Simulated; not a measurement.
NbCl$_{5}$:
```cif
data_Cl60Nb12
_chemical_formula_sum 'Nb12 Cl60'
_space_group_name_H-M_alt 'C2/m'
_space_group_IT_number 12
_space_group_name_Hall '-C 2y'
_cell_length_a 17.74127
_cell_length_b 17.26533
_cell_length_c 5.57621
_cell_angle_alpha 90.000
_cell_angle_beta 90.394
_cell_angle_gamma 90.000
loop_
_atom_site_label
_atom_site_type_symbol
_atom_site_symmetry_multiplicity
_atom_site_Wyckoff_symbol
_atom_site_fract_x
_atom_site_fract_y
_atom_site_fract_z
_atom_site_occupancy
Nb1 Nb 8 j 0.33315 0.11184 0.50811 1
Nb2 Nb 4 g 0.00000 0.11181 0.00000 1
Cl1 Cl 8 j 0.06230 0.40204 0.24996 1
Cl2 Cl 8 j 0.39035 0.19389 0.25383 1
Cl3 Cl 8 j 0.05721 0.19412 0.25572 1
Cl4 Cl 8 j 0.10460 0.09781 0.76297 1
Cl5 Cl 4 i 0.05315 0.00000 0.23565 1
Cl6 Cl 4 i 0.21989 0.50000 0.25858 1
Cl7 Cl 8 j 0.22404 0.30601 0.23796 1
Cl8 Cl 8 j 0.22849 0.09774 0.26686 1
Cl9 Cl 4 i 0.38635 0.00000 0.27529 1
```
(The calculation used a cell of 36 atoms; values per cell refer to that cell.)

Relaxed at zero pressure with LDA in a plane-wave PAW code.

Problem. The volume is lowered by 6 % and shape and atoms relax at that volume. What pressure results, and how do the axes share the change?

Solution. 1.3 GPa; a -2.2 %, b -1.7 %, c -2.2 %; the energy rises by 5 meV/atom.

Problem. The gap sampled on the k-mesh is 2.11 eV before. And after?

Solution. 2.05 eV.

Problem. Give the new structure.

Solution. 
Space group C2/m (No. 12); a = 17.3517 Å, b = 16.9749 Å, c = 5.4510 Å, α = γ = 90.00°, β = 90.35°

| atom | site | symmetry | x | y | z |
|---|---|---|---|---|---|
| Nb | 8j | 1 | 0.3332 | 0.1126 | 0.5042 |
| Nb | 4g | 2 | 0.0000 | 0.1125 | 0.0000 |
| Cl | 8j | 1 | 0.0602 | 0.4017 | 0.2483 |
| Cl | 8j | 1 | 0.3914 | 0.1963 | 0.2454 |
| Cl | 8j | 1 | 0.0582 | 0.1965 | 0.2599 |
| Cl | 8j | 1 | 0.1067 | 0.0982 | 0.7571 |
| Cl | 4i | m | 0.0547 | 0.0000 | 0.2418 |
| Cl | 4i | m | 0.2214 | 0.5000 | 0.2560 |
| Cl | 8j | 1 | 0.2250 | 0.3036 | 0.2375 |
| Cl | 8j | 1 | 0.2264 | 0.0981 | 0.2579 |
| Cl | 4i | m | 0.3879 | 0.0000 | 0.2651 |

The phase is kept; no other phase was compared at this pressure.

The workflow started from a Materials Project entry (that database holds measured and hypothetical structures alike); the Crystallography Open Database files this formula in space group No. 12, but the cells were not matched. Whether it is the stable phase at ambient conditions was not checked. The cell was relaxed with LDA under the symmetry of its start; whether a distortion lowers the energy is not shown. No spin polarisation was allowed. A crystal of weakly bound molecules computed without a dispersion correction: the cell and the soft elastic constants depend strongly on that. Scalar-relativistic: spin–orbit coupling is off unless named, which matters more the heavier the elements.

Potentials: the later of the program's two PAW sets.
